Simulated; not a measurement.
## Energy landscape near a ScPd structure

All numbers below come from an electronic-structure code, DFT PBEsol, scalar-relativistic, plane waves, PAW.

Settings: cutoff 420 eV, Γ-centred mesh 12×12×12 on the computed 2-atom cell, Gaussian smearing of 0.10 eV; no spin polarisation.

Reference cell:

```xyz
2
Lattice="3.2830 0.0000 0.0000 0.0000 3.2830 0.0000 0.0000 0.0000 3.2830" Properties=species:S:1:pos:R:3 pbc="T T T"
Sc    1.6415    1.6415    1.6415
Pd    0.0000    0.0000    0.0000
```

Each variant moves atoms of this cell by the vectors given, if any (Å), and then applies a symmetric strain (tensor components, Cartesian axes). The reference cell isn't relaxed at this level. Energies are per atom at zero smearing, counted from the lowest variant. Pressure is positive in compression.

1. no strain; moves: Pd2 (-0.133, 0.160, -0.087)
2. no strain; moves: Sc1 (-0.040, 0.014, -0.014)
3. strain (xx yy zz yz xz xy, %) -3.11 -3.11 -3.11 0.00 0.00 0.00
4. strain (xx yy zz yz xz xy, %) -2.25 -2.25 -2.25 0.00 0.00 0.00
5. no strain; moves: Sc1 (-0.020, 0.011, 0.374)
6. strain (xx yy zz yz xz xy, %) 0.03 0.03 0.03 0.00 0.00 0.00
7. strain (xx yy zz yz xz xy, %) -0.85 -0.85 -0.85 0.00 0.00 0.00

```tsv
variant	ΔE (meV/atom)	P (GPa)	largest force (eV/Å)	space group
1	39.3	-0.11	0.73	P1
2	1.8	-1.61	0.13	Cm
3	46.5	11.98	0.00	Pm-3m
4	20.0	7.60	0.00	Pm-3m
5	111.8	2.47	1.27	P1
6	0.5	-1.76	0.00	Pm-3m
7	0.0	1.49	0.00	Pm-3m
```

Run times: 7 timed runs behind this (PBEsol single point; inputs of 2 atoms) took 4.9 to 80 s of wall time each (median 5.8 s), on one thread (processor not recorded). Launch command: `dft run input.yaml --threads 1 --pin off --max-ram 1331MiB --backend cpu --events-out ev --progress --plain --runs-dir out`. The program was a development build.
